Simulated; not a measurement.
# Calculated with an electronic-structure code: CmSi₂, relaxation

The command:

```bash
dft run input.yaml --threads 2 --pin off --max-ram 4096MiB --backend cpu --events-out ev --progress --plain --runs-dir out
```

Input:

```yaml
crystal:
  lattice:
    - [0.061692, 4.017686, -0.006889]
    - [4.050896, 0.061692, -0.028996]
    - [2.106487, 2.051614, -6.985088]
  atoms:
    - { symbol: Cm, position: [0.055328, 0.03363, 0.977621] }
    - { symbol: Cm, position: [0.745488, 0.229333, 0.462631] }
    - { symbol: Si, position: [0.472357, 0.47991, 0.154145] }
    - { symbol: Si, position: [0.152424, 0.746003, 0.647659] }
    - { symbol: Si, position: [0.333734, 0.820881, 0.304307] }
    - { symbol: Si, position: [0.558908, 0.541248, 0.895214] }
kpoints:
  mp_grid: { grid: [5, 5, 3], shift: [0.0, 0.0, 0.5] }
magnetization:
  spin_polarized: true
scf:
  occupations: { method: fermi_dirac, width: 0.0135 }
  lower_state_search: "off"
hamiltonian:
  pseudopotentials: { kind: paw }
  xc: pbe
basis:
  ecutwfc: 420
  fft_grid_basis: typed
relax:
  max_steps: 40
  cell: { p_target: 0.0 }
  f_tol: 0.03
output:
  forces: true
  stress: true
  eigenvalues: true
  bader: false
  populations: true
  elf: true
  write_potential: true
  volumetric_format: npy
  dos:
    e_range: [-12, 8]
    de: 0.05
    projected: { site_lists: { Cm: [Cm], Si: [Si] } }
checkpoint:
  read: saved_state
```

Origin of the cell: a strained cell with displaced atoms, so it need not be a known compound.

The saved state is a converged single point of the same cell, with its larger moments on Cm1 up, Cm2 up.

Steps («new basis» is an SCF on plane waves selected anew at the same cell):

```csv
step,ΔF (meV/atom),max force component (eV/Å),P (GPa),volume (Å³),SCF iterations,step was
1,0.0,13.154,16.21,113.36,6,accepted
2,-470.0,4.587,4.18,116.49,9,accepted
3,-627.3,1.746,0.96,115.61,11,accepted
4,-658.2,0.054,0.17,115.72,8,accepted
5,-659.4,0.028,0.04,115.83,7,accepted
6,-659.5,0.003,-0.02,115.87,6,accepted
7,-659.5,0.002,0.00,115.85,8,accepted
8,-659.8,0.003,0.01,115.85,8,new basis
```

Step 1, with forces in eV/Å:

```xyz
6
Lattice="0.062 4.018 -0.007 4.051 0.062 -0.029 2.106 2.052 -6.985" Properties=species:S:1:pos:R:3:forces:R:3 pbc="T T T" step=1
Cm    2.199    2.230   -6.830   -0.336   -1.178   -0.284
Cm    1.950    3.958   -3.243    1.162    0.549   -1.040
Si    2.298    2.244   -1.094   -3.001    1.052   -7.879
Si    4.396    1.987   -4.547   -1.309    0.364   -0.774
Si    3.987    2.016   -2.152    4.643   -0.319   -3.177
Si    4.113    4.116   -6.273   -1.160   -0.468   13.154
```

Step 2, with forces in eV/Å:

```xyz
6
Lattice="0.052 4.033 -0.014 4.092 0.052 -0.042 2.144 2.066 -7.087" Properties=species:S:1:pos:R:3:forces:R:3 pbc="T T T" step=2
Cm    2.219    2.195   -6.943   -0.203   -0.493   -0.349
Cm    2.026    4.000   -3.354    0.939    0.378   -0.797
Si    2.256    2.242   -1.151   -1.558   -0.045   -1.963
Si    4.398    2.017   -4.648   -0.938    0.432   -0.518
Si    4.105    2.017   -2.268    1.718   -0.065   -0.960
Si    4.161    4.135   -6.178    0.041   -0.206    4.587
```

Step 3, with forces in eV/Å:

```xyz
6
Lattice="0.021 3.994 -0.003 4.095 0.020 -0.003 2.064 2.012 -7.073" Properties=species:S:1:pos:R:3:forces:R:3 pbc="T T T" step=3
Cm    2.124    2.087   -6.977   -0.076   -0.191   -0.054
Cm    2.111    3.985   -3.458    0.121    0.163   -0.183
Si    2.137    2.143   -1.101   -0.669   -0.128   -0.920
Si    4.236    2.011   -4.617   -0.238    0.247   -0.188
Si    4.099    1.966   -2.240    0.776    0.093   -0.401
Si    4.121    4.047   -5.966    0.086   -0.184    1.746
```

Step 4, with forces in eV/Å:

```xyz
6
Lattice="0.002 4.019 0.011 4.079 0.001 0.000 2.041 1.991 -7.054" Properties=species:S:1:pos:R:3:forces:R:3 pbc="T T T" step=4
Cm    2.093    2.013   -6.980   -0.007    0.011   -0.009
Cm    2.091    4.038   -3.454   -0.013    0.004   -0.005
Si    2.086    2.032   -1.104    0.011    0.005   -0.040
Si    4.129    2.025   -4.623    0.020   -0.041    0.054
Si    4.127    2.030   -2.274    0.007   -0.006   -0.019
Si    4.134    4.033   -5.818   -0.017    0.028    0.019
```

Step 5, with forces in eV/Å:

```xyz
6
Lattice="0.003 4.042 0.008 4.027 0.003 0.004 2.007 2.009 -7.109" Properties=species:S:1:pos:R:3:forces:R:3 pbc="T T T" step=5
Cm    2.055    2.035   -7.041   -0.002   -0.004    0.004
Cm    2.060    4.063   -3.477    0.002    0.003   -0.002
Si    2.060    2.050   -1.098    0.016    0.008   -0.027
Si    4.079    2.039   -4.658   -0.003    0.007   -0.028
Si    4.076    2.042   -2.306   -0.014   -0.007    0.026
Si    4.065    4.062   -5.856    0.001   -0.007    0.028
```

Step 8, with forces in eV/Å:

```xyz
6
Lattice="0.003 4.030 0.005 4.030 0.003 0.005 2.007 2.007 -7.127" Properties=species:S:1:pos:R:3:forces:R:3 pbc="T T T" step=8
Cm    2.055    2.033   -7.058    0.002    0.000    0.000
Cm    2.062    4.054   -3.489   -0.002   -0.001    0.000
Si    2.062    2.047   -1.104   -0.001    0.003    0.000
Si    4.081    2.038   -4.668    0.000   -0.002    0.000
Si    4.078    2.036   -2.310    0.001   -0.002    0.000
Si    4.067    4.053   -5.874    0.000    0.002    0.000
```

```yaml
Free_energy_lowered_by: 659.8 meV/atom
Volume_change: 2.19 %
Final_pressure: 0.01 GPa
Relaxation_steps_listed: 8
Gap_on_the_mesh: none (metal)
Site_moments_at_the_end_small_spheres_which_read_low: Cm1 +6.5, Cm2 +6.5 μB
Total_moment: 13.01 μB
```

Caveats: f shells without a U or exact exchange are poorly placed; no spin-orbit coupling, though heavy elements are present; the given cell is far from equilibrium, with atoms too close or a volume far off; the k mesh is coarse if the cell is a metal; the magnetic state was chosen at the start cell and may not be the lowest after relaxing; the program can leave such a cell on a higher state.

It ran for 2.7 min on 2 threads of Arm Neoverse V2, with other jobs on the host, peak memory 0.55 GiB, from a saved density.
